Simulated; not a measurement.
Cu:
```xyz
1
Lattice="0.0000 1.7816 1.7816 1.7816 0.0000 1.7816 1.7816 1.7816 0.0000" Properties=species:S:1:pos:R:3 pbc="T T T"
Cu     0.0000     0.0000     0.0000
```

Relaxed with PBEsol. Special points in fractions of this cell's reciprocal vectors: Γ (0.000, 0.000, 0.000); X (0.500, 0.000, 0.500); U (0.625, 0.250, 0.625); K (0.375, 0.375, 0.750); L (0.500, 0.500, 0.500); W (0.500, 0.250, 0.750).

Task: List the band energies nearest the Fermi level at these points for plane-wave PAW PBEsol.

Result: In eV from the Fermi level; about four levels below and three above (degenerate sets whole), none deeper than 8.9 eV; … stands for higher levels left out; points with the same levels are listed once.

| k | below | above |
|---|---|---|
| Γ | -3.11 -3.11 -3.11 -2.21 -2.21 | … |
| X | -4.62 -1.61 -1.44 -1.44 | 1.41 … |
| U | -4.25 -2.85 -2.07 -1.65 | 4.42 … |
| L | -3.14 -3.14 -1.59 -1.59 -1.19 | … |
| W | -3.67 -3.67 -2.26 -1.44 | … |

Space group Fm-3m (fcc (Cu type)). The PBEsol relaxation kept the symmetry of its start. No spin polarisation was allowed.

Potentials: the earlier of the program's two PAW sets. The files were generated under PBE; for other functionals the program regenerates the frozen cores, and for LDA and PBEsol the local potential too.
